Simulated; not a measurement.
PtSe2:
Space group P-3m1 (No. 164); a = b = 3.7733 Å, c = 4.8165 Å, α = β = 90.00°, γ = 120.00°

```
atom  site  symmetry       x       y       z
----  ----  --------  ------  ------  ------
Se      2d       3m.  0.3333  0.6667  0.2655
Pt      1a      -3m.  0.0000  0.0000  0.0000
```

Relaxed with PBE+D3(BJ).

### Question
Decompose the optical modes at the zone centre into irreducible representations, and say which are infrared and Raman allowed.

### Answer
Point group -3m: Γ_opt = A1g + A2u + Eg + Eu. Infrared: A2u, Eu. Raman: A1g, Eg.

### Question
Assign frequencies (DFPT, plane-wave PAW PBE+D3(BJ)).

### Answer
Eg 158, A1g 204, Eu 212, A2u 215 cm⁻¹.

The cell was relaxed with PBE+D3(BJ) under the symmetry of its start; of distortions, only those at the zone centre were tested. The run is not spin-polarised. As this level gives no gap, phonon frequencies hold no LO–TO term and depend on the k-mesh and smearing (Fermi–Dirac, 0.1 eV here). Scalar-relativistic: spin–orbit coupling is off unless named, which matters more the heavier the elements.

Potentials: the later of the program's two PAW sets.
